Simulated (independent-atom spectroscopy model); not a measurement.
X-ray reflectivity of BN / TiSi₂ / MoSe₂ / SrTiO₃

Model calculation of the specular X-ray reflectivity by Parratt recursion with Névot-Croce roughness and Henke factors; no beam divergence or background; θ is the grazing angle of incidence, not 2θ. Photon energy 10000 eV; layers from the top.

```
 layer  density (g/cm³)  thickness (nm)  roughness of its top (nm)
    BN             2.09            1.84                       0.61
 TiSi₂             3.72              14                       0.61
 MoSe₂             6.13            2.01                       0.55
SrTiO₃             5.12       substrate                       0.67
```

(θ (°), log₁₀ R): (0.090, -0.01), (0.130, -0.02), (0.170, -0.03), (0.210, -0.06), (0.250, -0.64), (0.290, -1.28), (0.330, -1.39), (0.370, -1.85), (0.410, -2.75), (0.450, -3.00), (0.490, -2.56), (0.530, -2.58), (0.570, -2.90), (0.610, -3.71), (0.650, -4.67), (0.690, -3.62), (0.730, -3.48), (0.770, -3.68), (0.810, -4.20), (0.850, -4.79), (0.890, -4.46), (0.930, -4.35), (0.970, -4.53), (1.010, -4.87), (1.050, -4.91), (1.090, -4.78), (1.130, -4.85), (1.170, -5.24), (1.210, -6.13), (1.250, -5.57), (1.290, -5.16), (1.330, -5.12), (1.370, -5.36), (1.410, -6.02), (1.450, -6.87), (1.490, -5.85), (1.530, -5.58), (1.570, -5.60), (1.610, -5.87), (1.650, -6.44)

The reflectivity stays below one half from 0.25° on. Away from its ends the grid shows 6 minima deeper than 0.02 in log₁₀ R, and log₁₀ R is -6.4 at 1.65°.
